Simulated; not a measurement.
Input file for the unnamed code:

Unnamed-code input:
```yaml
crystal:
  lattice:
    - [-5.3139954977, 5.3139954977, 2.5629801985]
    - [5.3139954977, -5.3139954977, 2.5629801985]
    - [5.3139954977, 5.3139954977, -2.5629801985]
  atoms:
    - { symbol: Nb, position: [0.5698749629, 0.7104284422, 0.2803034051] }
    - { symbol: Nb, position: [0.4301250371, 0.2895715578, 0.7196965949] }
    - { symbol: Nb, position: [0.7104284422, 0.4301250371, 0.1405534794] }
    - { symbol: Nb, position: [0.2895715578, 0.5698749629, 0.8594465206] }
    - { symbol: Nb, position: [0.9301250371, 0.2104284422, 0.1405534794] }
    - { symbol: Nb, position: [0.0698749629, 0.7895715578, 0.8594465206] }
    - { symbol: Nb, position: [0.7895715578, 0.9301250371, 0.7196965949] }
    - { symbol: Nb, position: [0.2104284422, 0.0698749629, 0.2803034051] }
    - { symbol: Nb, position: [0.75, 0.25, 0.5] }
    - { symbol: Nb, position: [0.25, 0.75, 0.5] }
    - { symbol: Si, position: [0.75, 0.75, 0.0] }
    - { symbol: Si, position: [0.25, 0.25, 0.0] }
    - { symbol: Sn, position: [0.831290641, 0.668709359, 0.5] }
    - { symbol: Sn, position: [0.168709359, 0.331290641, 0.5] }
    - { symbol: Sn, position: [0.668709359, 0.168709359, 0.837418718] }
    - { symbol: Sn, position: [0.331290641, 0.831290641, 0.162581282] }
kpoints:
  mp_grid: { grid: [9, 9, 9] }
hamiltonian:
  xc: r2scan
  pseudopotentials: { kind: paw }
scf:
  occupations: { method: gaussian, width: 0.05 }
relax:
  f_tol: 0.01
  max_steps: 60
  cell: { stress_tol: 0.015 }
output: { eigenvalues: true }
```

Output (shortened):

```
Relaxation: its limit of steps is 60 (relax.max_steps)
Pseudopotentials: kind: paw
Pseudopotential: Nb, paw, valence charge 13
Pseudopotential: Si, paw, valence charge 4
Pseudopotential: Sn, paw, valence charge 14
Functional definition: r2SCAN
Crystal: 16 atoms, lattice volume = 289.499 Å³
Basis set: ecut = 500 eV, 7393 PW (Γ), exchange–correlation on 240×240×240 points (64 copies of the dense FFT grid, shifted against one another)
Bands: 117, of which v1, the nominal top of the filled ones, is band 97 counted from 1 (96 counted from 0)
Symmetry: 16 space group operations
Space group: I4/mcm (ITA 140), of the structure as read, at distance tolerance 6.6e-5 Å
k-points: 75 of 729
PAW frozen core: Nb, regenerated for the run's functional
PAW frozen core: Si, regenerated for the run's functional
PAW frozen core: Sn, regenerated for the run's functional
Initial wavefunctions: pseudopotential atomic-orbital guess
Eigensolver: davidson
Functional: x = r2scan, c = r2scan; τ floored in thin density (d = 2e-4 eV/Å³)
all-band conjugate gradients solve this SCF's bands
SCF 1 converged in 8 iterations: F = -71075.273254 eV  dr2 = 1.53e-8
relax step   1: F+E_penalty+E_count = -71075.27325367 eV  Δ(F+E_penalty+E_count) = +0.000e0 eV  max|allowed force component| = 1.525e-2 eV/Å  Δτ_max = 0.0000 Å  P = +0.010 GPa  Ω = 289.499 Å³  (8 SCF iters, dr2 threshold 1.00e-7 eV, accepted)
density extrapolation: transplant  |δρ|_rms = 4.893e-2 e/Å³  SAD shift = 8.388e-3 e/Å³
Crystal: 16 atoms, lattice volume = 289.403 Å³
Initial density: handed on by an earlier stage of this run
Initial wavefunctions: those handed on with the density
SCF 2 converged in 8 iterations: F = -71075.272520 eV  dr2 = 2.35e-9
relax step   2: F+E_penalty+E_count = -71075.27251968 eV  Δ(F+E_penalty+E_count) = +7.340e-4 eV  max|allowed force component| = 5.418e-2 eV/Å  Δτ_max = 0.0051 Å  P = +0.027 GPa  Ω = 289.403 Å³  energy of the carried Pulay correction = +4.003e-5 eV  (8 SCF …
density extrapolation: transplant  |δρ|_rms = 4.891e-2 e/Å³  SAD shift = 6.441e-3 e/Å³
Crystal: 16 atoms, lattice volume = 289.500 Å³
SCF 3 converged in 10 iterations: F = -71075.273339 eV  dr2 = 1.24e-12
relax step   3: F+E_penalty+E_count = -71075.27333859 eV  Δ(F+E_penalty+E_count) = -8.493e-5 eV  max|allowed force component| = 5.471e-4 eV/Å  Δτ_max = 0.0011 Å  P =  0.000 GPa  Ω = 289.500 Å³  energy of the carried Pulay correction = -2.951e-7 eV  (10 SCF iters, accepted)
Crystal: 16 atoms, lattice volume = 289.500 Å³
Initial wavefunctions: pseudopotential atomic-orbital guess (no wavefunctions were taken with the density)
SCF 4 converged in 4 iterations: F = -71075.273331 eV  dr2 = 4.00e-12
relax step   4: F+E_penalty+E_count = -71075.27333104 eV  Δ(F+E_penalty+E_count) = +7.553e-6 eV  max|allowed force component| = 5.470e-4 eV/Å  Δτ_max = 0.0000 Å  P =  0.000 GPa  Ω = 289.500 Å³  stress off target by 1.60e-3 GPa  SCF on the basis re-selected at …
SCF converged after 4 iterations
Stability not checked: this state was not tested for a lower state beside it, because too few of the mixer's solves of this state at the end of the SCF gave a …
Free energy (F): -71075.273331 eV
Harris-Foulkes:  -71075.273331 eV  (|F-HF|=1.46e-11)
Internal energy: -71075.262216 eV  (E = F + TS)
E sigma→0 (E₀):  -71075.267774 eV
Entropy (-TS):   -0.011115 eV (-0.695 meV/atom)
Fermi energy:    16.737855 eV
--- Per-component energies (eV) ---
  E_band       = -962.674361
  E_kinetic    = 4774.936806
  E_local      = -10153.938411  (includes V_loc(G=0)·N_el)
  E_nonlocal   = 1113.780052
  E_hartree    = 4287.991547
  E_xc         = -3302.526927
  E_vxc        = -2890.371007  (∫ρ·V_xc dr)
  E_paw        = -48591.233876  (= ΣΔE_a)
  E_vpaw       = -2561.523708  (= ΣTr[D̂ρ^β])
  E_aug_tail   = 0.000049  (compensation charges beyond the density's cutoff)
  E_vtau       = 178.458700  (kinetic-family band-sum trace: ∫τ·v_τ [+ j·A + Jᵃ·Aᵃ] dr)
  E_ewald      = -19205.135563
  E_core_change = 0.864106  (= ΣΔE_core)
  E_smearing   = -0.011115  (= −TS)
  E_closure    = 0.000000  (closes the sum)
  Σ components = -71075.273331   (vs F -71075.273331, Δ=0.00e0)
--- Forces (eV/Å), atoms counted from 1 ---
  atom   1  Nb     0.00054703    -0.00029480     0.00000000
  atom   2  Nb    -0.00054703     0.00029480     0.00000000
  atom   3  Nb     0.00029480     0.00054703     0.00000000
  atom   4  Nb    -0.00029480    -0.00054703     0.00000000
  atom   5  Nb     0.00054703     0.00029480     0.00000000
  atom   6  Nb    -0.00054703    -0.00029480     0.00000000
  atom   7  Nb     0.00029480    -0.00054703     0.00000000
  atom   8  Nb    -0.00029480     0.00054703     0.00000000
  atom   9  Nb     0.00000000     0.00000000     0.00000000
  atom  10  Nb     0.00000000     0.00000000     0.00000000
  atom  11  Si     0.00000000     0.00000000     0.00000000
  atom  12  Si     0.00000000     0.00000000     0.00000000
  atom  13  Sn    -0.00019457     0.00019457     0.00000000
  atom  14  Sn     0.00019457    -0.00019457     0.00000000
  atom  15  Sn    -0.00019457    -0.00019457     0.00000000
  atom  16  Sn     0.00019457     0.00019457     0.00000000
  max |Σ_I F_I| component: 4.77e-18 eV/Å
--- Stress (GPa, compression-positive) ---
       -0.001500       0.000000       0.000000
        0.000000      -0.001500       0.000000
        0.000000       0.000000       0.001599
  P = ⅓ Tr σ = -0.0005 GPa (-0.005 kbar)
  The stress holds the Pulay correction. Without it, at fixed plane waves, as pw.x and ABINIT print it: P = -0.0671 GPa
  The stress includes an estimate of the error left by incomplete SCF convergence (largest component 0.0000 GPa).
--- Band table (eV; the first three rows and the last of 75) ---
  k-point 0: bands = ["-40.1455", "-40.1170", "-40.1170", "-40.0921", "-40.0859", "-40.0452", "-40.0393", "-40.0393", "-40.0340", "-39.7255", "-16.4936", "-15.7484", "-15.6926", "-15.6848", "-15.6848", "-15.6567", "-15.6567", "-15.5882", "-15.5866", …
  k-point 1: bands = ["-40.1448", "-40.1180", "-40.1166", "-40.0927", "-40.0857", "-40.0450", "-40.0393", "-40.0392", "-40.0339", "-39.7255", "-16.4936", "-15.7499", "-15.6964", "-15.6847", "-15.6830", "-15.6530", "-15.6485", "-15.5901", "-15.5883", …
  k-point 2: bands = ["-40.1430", "-40.1207", "-40.1155", "-40.0942", "-40.0853", "-40.0446", "-40.0394", "-40.0391", "-40.0336", "-39.7255", "-16.4936", "-15.7533", "-15.7008", "-15.6843", "-15.6788", "-15.6431", "-15.6331", "-15.5998", "-15.5985", …
  k-point 74: bands = ["-40.1318", "-40.1203", "-40.1198", "-40.1097", "-40.0809", "-40.0446", "-40.0370", "-40.0367", "-40.0343", "-39.7255", "-16.4934", "-15.7610", "-15.6803", "-15.6797", "-15.6494", "-15.6427", "-15.6285", "-15.6201", "-15.6165", …
  band table: 117 of 117 bands, residual norms ≤ 1.0e-3 eV
--- Relaxed structure (3 steps of the walk, 2 accepted, 1 SCFs on fresh bases) ---
  F+E_penalty+E_count = -71075.27333104 eV   max|allowed force component| = 5.470e-4 eV/Å   (the final SCF, on the basis selected at the relaxed cell)
to start a new deck from the relaxed geometry:
  cell:  # Å, volume = 289.5001 Å³
    - [-5.313398556710454, 5.313398556710454, 2.563562398005064]
    - [5.313398556710454, -5.313398556710454, 2.563562398005064]
    - [5.313398556710454, 5.313398556710454, -2.563562398005064]
  atoms:
    - { symbol: Nb, position: [0.5699815612774058, 0.7104362647541661, 0.2804178260315719] }
    - { symbol: Nb, position: [0.43001843872259415, 0.28956373524583384, 0.719582173968428] }
    - { symbol: Nb, position: [0.7104362647541661, 0.4300184387225942, 0.1404547034767603] }
    - { symbol: Nb, position: [0.28956373524583373, 0.5699815612774056, 0.8595452965232395] }
    - { symbol: Nb, position: [0.9300184387225942, 0.21043626475416616, 0.1404547034767603] }
    - { symbol: Nb, position: [0.06998156127740578, 0.7895637352458339, 0.8595452965232396] }
    - { symbol: Nb, position: [0.7895637352458338, 0.9300184387225942, 0.719582173968428] }
    - { symbol: Nb, position: [0.21043626475416605, 0.06998156127740579, 0.2804178260315719] }
    - { symbol: Nb, position: [0.75, 0.24999999999999994, 0.49999999999999994] }
    - { symbol: Nb, position: [0.24999999999999994, 0.75, 0.49999999999999994] }
    - { symbol: Si, position: [0.7500000000000001, 0.7500000000000001, 0.0] }
    - { symbol: Si, position: [0.25, 0.25, 0.0] }
    - { symbol: Sn, position: [0.8313322696343295, 0.6686677303656705, 0.4999999999999999] }
    - { symbol: Sn, position: [0.16866773036567054, 0.3313322696343294, 0.4999999999999999] }
    - { symbol: Sn, position: [0.6686677303656703, 0.16866773036567045, 0.8373354607313409] }
    - { symbol: Sn, position: [0.3313322696343296, 0.8313322696343295, 0.16266453926865884] }
```

Cost: about 20 core-minutes (a rough figure) on shared cores.

The workflow started from a Materials Project entry (that database holds measured and hypothetical structures alike); the Crystallography Open Database files this formula in space group No. 140, but the cells were not matched. Its standing as an ambient phase is unchecked. The cell was relaxed with r²SCAN under the symmetry of its start; whether a distortion lowers the energy is not shown. No spin polarisation was allowed. Spin–orbit coupling is left out wherever it is not named.

Potentials: the later of the program's two PAW sets.

The unnamed code is a plane-wave DFT program.
